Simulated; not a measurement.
A slice through La$_{2}$O$_{3}$ (space group P-3m1). The slice is one period of a (1 -1 0 0) plane (indices of the conventional cell) through atoms, with edges u (3.91 Å) and v (6.04 Å, at 90° to u); positions are given as fractions (u, v).

The numbers are results of PBEsol (plane waves to 420 eV, PAW, scalar-relativistic), not measurements. k mesh 8×8×5. Near the nuclei the fields are pseudised (PAW); where an atom keeps semicore shells as valence, they peak there. La2O3 is run without spin polarisation. La2O3 was relaxed with its symmetry unable to fall. The relaxation of La2O3 began in C2/m and ended in this group.

```
|99886644221111111122446688|
|77664433110000000011334466|
|44443322110000000011223344|
|44443311111111111111113344|
|66554433222222222222334455|
|77666644332222222233446666|
|66666655332222222233556666|
|66666666332211112233666666|
|66666655331111111133556666|
|77666644221111111122446666|
|66554433221111111122334455|
|33332211112222222211112233|
|11110000112222222211000011|
|00000000112222222211000000|
|00000000112233332211000000|
|22111111222233332222111111|
|44443322223344443322223344|
|77665533333344443333335566|
|99886644333333333333446688|
|99997744222222222222447799|
```
Scale: ten equal steps from -1.30 (start of '0') to 0.88 (end of '9'), in the order '0123456789'. Values: log₁₀ of the valence density in e/Å³. The map has 13 points along u (two characters each, u = 0 at the left) and 20 along v (v = 0 in the bottom row). The scale is logarithmic, as a density can span decades between atoms and voids.

Where are the atoms on this slice, and which are they?

La at (0.00, 0.60); O at (0.00, 0.00).
